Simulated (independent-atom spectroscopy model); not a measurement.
# Er₅Ni₂Te₂: X-ray fluorescence

Material: Er₅Ni₂Te₂, density 9.165 g/cm³ (from a DFT-relaxed cell). Simulated primary fluorescence of a thick homogeneous sample (Sherman equation, xraylib cascade cross sections); no secondary enhancement or detector response. Only a fixed set of main lines is modelled (Kα, Kβ; from Sc Lℓ, Lη, Lα, Lβ1-4,6,15, Lγ1-3; from Gd Mα and Mβ, which are rough), and Siegbahn partners within 80 eV are merged at their weighted mean. Lines under 1 keV or 0.3 % are left out.

Input settings:

```yaml
task: "xrf"
elements: ["Er", "Ni", "Te"]
counts: [5, 2, 2]
density: 9.165   # g/cm^3
photon_energy: 59.54   # keV
incidence_angle: 45   # deg
take_off_angle: 45   # deg
```

Conditions: 59.54 keV photons, incidence 45°, take-off 45° from the surface.

```tsv
energy (keV)	assignment	relative intensity	depth (μm)
6.944	Er Lα1,2	1.6	3.3
7.811	Er Lβ1	1.2	4.4
8.189	Er Lβ2,15	0.40	4.9
27.202	Te Kα2	4.8	25
27.472	Te Kα1	9.1	26
30.978	Te Kβ1,3	3.2	31
31.704	Te Kβ2	0.64	32
48.221	Er Kα2	55.3	44
49.128	Er Kα1	100.0	44
55.480	Er Kβ3	11.9	49
55.674	Er Kβ1	23.2	49
57.150	Er Kβ2	8.2	50
```

The depth is the 1/e sampling depth of each line in this geometry.

Task: How do the shares of the listed intensity compare with the atomic fractions?

Result: Er: 91.9 % of the intensity, 55.6 % of the atoms; Te: 8.1 % of the intensity, 22.2 % of the atoms. Excitation, fluorescence yield and absorption in the matrix differ from line to line. No peak is listed for Ni (not excited, outside the range or under the cut).
